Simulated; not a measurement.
Here is the system:

LiCl:
```cif
data_Cl4Li4
_chemical_formula_sum 'Li4 Cl4'
_space_group_name_H-M_alt 'Fm-3m'
_space_group_IT_number 225
_space_group_name_Hall '-F 4 2 3'
_cell_length_a 5.14994
_cell_length_b 5.14994
_cell_length_c 5.14994
_cell_angle_alpha 90.000
_cell_angle_beta 90.000
_cell_angle_gamma 90.000
loop_
_atom_site_label
_atom_site_type_symbol
_atom_site_symmetry_multiplicity
_atom_site_Wyckoff_symbol
_atom_site_fract_x
_atom_site_fract_y
_atom_site_fract_z
_atom_site_occupancy
Li1 Li 4 a 0.00000 0.00000 0.00000 1
Cl1 Cl 4 b 0.50000 0.50000 0.50000 1
```
(The calculation used a cell of 2 atoms; values per cell refer to that cell.)

This is the PBE-relaxed structure.

**Question.** All from DFT-PBE with PAW potentials, unless another level is named. Predict the electron effective mass.

**Answer.** 0.47 mₑ (isotropic).

**Question.** Give the band gap.

**Answer.** 6.26 eV (smallest direct gap 6.26 eV).

**Question.** Next, the hole effective mass?

**Answer.** 0.62, 2.1, 17 mₑ (principal values).

**Question.** Give the formation energy from the elements (no fitted shifts).

**Answer.** -1.82 eV/atom.

**Question.** Next, the weight of the valence-edge state by species (Voronoi cells)?

**Answer.** Cl 93 %, Li 7 %.

The cell was relaxed with PBE under the symmetry of its start. The references are the lowest solids computed at this level, not always the standard phases (solids in place of the gases).

Potentials: the later of the program's two PAW sets.
